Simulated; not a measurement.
LiMg$_{3}$ under strains and displacements

These are results of an electronic-structure code, DFT PBE, scalar-relativistic, plane waves, PAW, not measurements.

Cutoff 420 eV; k points 8×8×8 on the computed 4-atom cell (Γ-centred); Gaussian smearing, width 0.10 eV; no spin polarisation.

Reference cell:

```yaml
crystal:
  lattice:
    - [4.41107, 0.00000, 0.00000]
    - [0.00000, 4.41107, 0.00000]
    - [0.00000, 0.00000, 4.41107]
  atoms:
    - { symbol: Li, position: [0.00000, 0.00000, 0.00000] }
    - { symbol: Mg, position: [0.50000, 0.50000, 0.00000] }
    - { symbol: Mg, position: [0.50000, 0.00000, 0.50000] }
    - { symbol: Mg, position: [0.00000, 0.50000, 0.50000] }
```

Each variant moves atoms of this cell by the vectors given, if any (Å), and then applies a symmetric strain (tensor components, Cartesian axes). The reference cell isn't relaxed at this level. Energies are per atom at zero smearing, counted from the lowest variant. Pressure is positive in compression.

1. strain (xx yy zz yz xz xy, %) 5.21 -0.79 -0.79 0.00 0.00 0.00
2. strain (xx yy zz yz xz xy, %) 6.61 -2.39 6.61 3.94 -0.29 3.94; moves: Li1 (-0.038, 0.142, -0.038); Mg2 (0.017, -0.238, 0.008); Mg3 (0.014, 0.335, 0.014); Mg4 (0.008, -0.238, 0.017)
3. no strain; moves: Mg2 (-0.209, -0.083, 0.013)

| result | ΔE (meV/atom) | P (GPa) | largest force (eV/Å) |
| --- | --- | --- | --- |
| A | 155.1 | 0.53 | 1.49 |
| B | 0.0 | -0.33 | 0.00 |
| C | 17.4 | 1.05 | 0.60 |

Q: Which variant gave which result?

A: A is 2, B is 1, C is 3.

Run times: 3 timed runs behind this (PBE single point; inputs of 4 atoms) took 16 to 62 s of wall time each, on one thread (processor not recorded). Launch command: `dft run input.yaml --threads 1 --pin off --max-ram 1331MiB --backend cpu --events-out ev --progress --plain --runs-dir out`. The program was a development build.
